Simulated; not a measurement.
## A decomposition energy, worked out: ZnCd2S

All numbers below come from an electronic-structure code, DFT PBE, scalar-relativistic, plane waves, PAW. Settings: cutoff 420 eV, Γ-centred meshes spaced at most about 0.3 Å⁻¹, and about 0.25 Å⁻¹ or finer for metals (2π included), Gaussian smearing. No spin polarisation.

Formation energies are uncorrected and refer to the elements' standard structures at the same level.

These are static total energies at zero pressure. The reference form of S is held partly by dispersion forces, which this level lacks.

A trial structure of ZnCd2S (reached from: Nb2BS type (P6_3/mmc); relaxed: space group P6_3/mmc (No. 194), a = 3.743 Å, c = 14.436 Å) has a formation energy of -0.085 eV/atom. At its composition the lowest mixture among the elements and 9 reference phases computed alike (others may be missing) consists of these:

```tsv
phase	source	ΔE_f (eV/atom)
Cd (solid)	element	-0.006
ZnS (F-43m)	COD	-0.822
```

The lowest database cell of Cd (-0.006) lies slightly below the reference, hence the non-zero entry.

Q: Write the balanced decomposition and find its energy per atom, per formula unit and per mole of formula units.

A: Balancing Zn, Cd and S gives ZnCd2S → 2 Cd + ZnS. The left side holds 4 atoms, and the products take 2/4 (Cd) and 2/4 (ZnS) of them. The mixture therefore lies at 2/4 × (-0.006) + 2/4 × (-0.822) = -0.414 eV/atom. The reaction energy is -0.414 − (-0.085) = -0.329 eV/atom. Times 4 atoms that is -1.316 eV per ZnCd2S, and times 96.485 it is -127 kJ per mole of ZnCd2S. Decomposition is downhill, so the trial structure is unstable against this mixture.
